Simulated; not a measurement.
Sr$_{3}$SbN:
```xyz
5
Lattice="5.1317 0.0000 0.0000 0.0000 5.1317 0.0000 0.0000 0.0000 5.1317" Properties=species:S:1:pos:R:3 pbc="T T T"
Sr     0.0000     2.5658     2.5658
Sr     2.5658     0.0000     2.5658
Sr     2.5658     2.5658     0.0000
Sb     0.0000     0.0000     0.0000
N      2.5658     2.5658     2.5658
```

Relaxed with PBEsol. Special points in fractions of this cell's reciprocal vectors: Γ (0.000, 0.000, 0.000); X (0.000, 0.500, 0.000); M (0.500, 0.500, 0.000); R (0.500, 0.500, 0.500).

Task: List the band energies nearest the valence-band maximum at these points for PBEsol with spin–orbit coupling (plane waves, PAW).

Result: In eV from the valence-band maximum; about four levels below and three above (degenerate sets whole), none deeper than 8.9 eV; points with the same levels are listed once.

| k | below | above |
|---|---|---|
| Γ | 0.00 0.00 0.00 0.00 | 0.12 0.12 0.12 0.12 |
| X | -0.67 -0.67 -0.62 -0.62 | 1.38 1.38 1.85 1.85 |
| M | -1.58 -1.58 -0.94 -0.94 | 2.07 2.07 2.84 2.84 2.85 2.85 |
| R | -1.57 -1.57 -1.57 -1.57 | 1.79 1.79 1.81 1.81 1.81 1.81 |

Space group Pm-3m (anti-perovskite). The first step of the workflow began from a Materials Project structure, measured or hypothetical; the Crystallography Open Database copy checked does not list it. Its standing as an ambient phase is unchecked. Symmetry was held in the PBEsol relaxation; whether a distortion lowers the energy is not shown.

Potentials: the later of the program's two PAW sets.
